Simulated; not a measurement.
BIr (CsCl type, Pm-3m) at seven volumes, DFT-PBEsol with PAW potentials, scaled uniformly. One row is withheld.

```
V (Å³/atom)  P (GPa)
-----------  -------
9.091          43.16
9.391          26.30
9.691          12.04
9.990           0.00
10.290        -10.18
10.590        -18.78
10.890             ?
```

Fit the shown pressures and predict the withheld one.

P = (3/2)B₀(x^(7/2) − x^(5/2))[1 + (3/4)(B′ − 4)(x − 1)] with x = (V₀/V)^(2/3). Least squares on the six rows gives V₀ = 9.991 Å³/atom, B₀ = 368 GPa, B′ = 4.58. At V = 10.890, x = 0.9442 and P = -26.04 GPa. The run itself gave -26.05 GPa.

A made-up cell: these elements were put on the sites of a structure type; neither database checked (COD, Materials Project) lists it. Whether it is the stable phase at ambient conditions was not checked. The PBEsol relaxation kept the symmetry of its start. At this level the phase is dynamically unstable (imaginary phonons). The run is not spin-polarised. Scalar-relativistic: spin–orbit coupling is off unless named, which matters more the heavier the elements.

Potentials: the earlier of the program's two PAW sets. The files were generated under PBE; for other functionals the program regenerates the frozen cores, and for LDA and PBEsol the local potential too.
